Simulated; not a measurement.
A starting guess for Mg3Sb2:

```yaml
crystal:
  lattice:
    - [4.59602, 0.00000, 0.00000]
    - [-2.29801, 3.98027, 0.00000]
    - [0.00000, 0.00000, 7.16130]
  atoms:
    - { symbol: Sb, position: [0.33333, 0.66667, 0.24670] }
    - { symbol: Sb, position: [0.66667, 0.33333, 0.75330] }
    - { symbol: Mg, position: [0.00000, 0.00000, 0.00000] }
    - { symbol: Mg, position: [0.33333, 0.66667, 0.64700] }
    - { symbol: Mg, position: [0.66667, 0.33333, 0.35300] }
```

Task: What pressure and largest force component does PBEsol (plane waves, PAW) find here?

Result: 0.3 GPa and 0.82 eV/Å.

Task: Cell and atoms are relaxed under the start's symmetry. What changes?

Result: The volume shrinks by 1.6 % and the energy changes by -31 meV/atom; space group P-3m1. Structure at the end of this first relaxation, on a coarse k-mesh:
```yaml
crystal:
  lattice:
    - [4.55502, 0.00000, 0.00000]
    - [-2.27751, 3.94476, 0.00000]
    - [0.00000, 0.00000, 7.17264]
  atoms:
    - { symbol: Sb, position: [0.33333, 0.66667, 0.22460] }
    - { symbol: Sb, position: [0.66667, 0.33333, 0.77540] }
    - { symbol: Mg, position: [0.00000, 0.00000, 0.00000] }
    - { symbol: Mg, position: [0.33333, 0.66667, 0.63323] }
    - { symbol: Mg, position: [0.66667, 0.33333, 0.36677] }
```

Symmetry was held in the PBEsol relaxation. Scalar-relativistic: spin–orbit coupling is off unless named, which matters more the heavier the elements.

Potentials: the later of the program's two PAW sets.
